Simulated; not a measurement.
EuFe2P2:
```
CELL_PARAMETERS angstrom
     -1.88809     1.88809     5.37342
      1.88809    -1.88809     5.37342
      1.88809     1.88809    -5.37342
ATOMIC_POSITIONS crystal
  Eu 0.00000 0.00000 0.00000
  Fe 0.75000 0.25000 0.50000
  Fe 0.25000 0.75000 0.50000
  P  0.64993 0.64993 0.00000
  P  0.35007 0.35007 0.00000
```
The run started spin-polarised and ended with the Eu moments ferromagnetically ordered and Fe nearly non-magnetic.

Relaxed with r²SCAN. Special points in fractions of this cell's reciprocal vectors: Γ (0.000, 0.000, 0.000); X (0.000, 0.000, 0.500); P (0.250, 0.250, 0.250); N (0.000, 0.500, 0.000); M (0.500, 0.500, -0.500); S (0.281, 0.719, -0.281); S0 (-0.281, 0.281, 0.281); R (-0.062, 0.062, 0.500); G (0.500, 0.500, -0.062).

Question: List the band energies nearest the Fermi level at these points for DFT-r²SCAN with PAW potentials.

Answer: In eV from the Fermi level; about four levels below and three above (degenerate sets whole), none deeper than 8.9 eV; points with the same levels are listed once.

```csv
k,below,above
Γ ↑,-0.26 -0.26 -0.12 -0.05,0.84 3.04 3.04
X ↑,-0.42 -0.40 -0.35 -0.32,0.10 1.11 1.12
P ↑,-0.41 -0.37 -0.37 -0.35,0.10 1.12 1.12
N ↑,-0.42 -0.42 -0.36 -0.19,0.92 1.15 1.86
M ↑,-0.49 -0.49 -0.47 -0.45 -0.43,0.25 0.25 0.84
S ↑,-0.45 -0.43 -0.42 -0.36,0.04 0.89 0.99
R ↑,-0.42 -0.39 -0.30 -0.30,0.12 1.12 1.17
Γ ↓,-0.90 -0.57 -0.23 -0.23,0.76 0.80 2.82 2.82
X ↓,-0.70 -0.70 -0.68 -0.66,1.00 1.02 5.08
P ↓,-0.91 -0.91 -0.70 -0.70 -0.69,1.01 1.01 5.37 5.37
N ↓,-1.70 -1.62 -1.08 -0.85,1.18 1.38 1.54
M ↓,-3.12 -1.65 -0.53 -0.16,0.03 0.03 0.76
S ↓,-1.50 -1.43 -1.34 -0.28,0.75 1.19 2.47
R ↓,-0.71 -0.61 -0.56 -0.56,1.02 1.06 5.11
```

Space group I4/mmm. The workflow started from a Materials Project entry (that database holds measured and hypothetical structures alike); the Crystallography Open Database copy checked does not list it. Whether it is the stable phase at ambient conditions was not checked. Symmetry was held in the r²SCAN relaxation; whether a distortion lowers the energy is not shown. Magnetic state: ferromagnetic, the only order run, not a proven ground state. The 4f shell is in the valence, and the state reached may lie above the lowest one. Other orbital occupations within this spin state were not tried. No Hubbard U is applied. Spin–orbit coupling is left out wherever it is not named.

Potentials: the later of the program's two PAW sets.
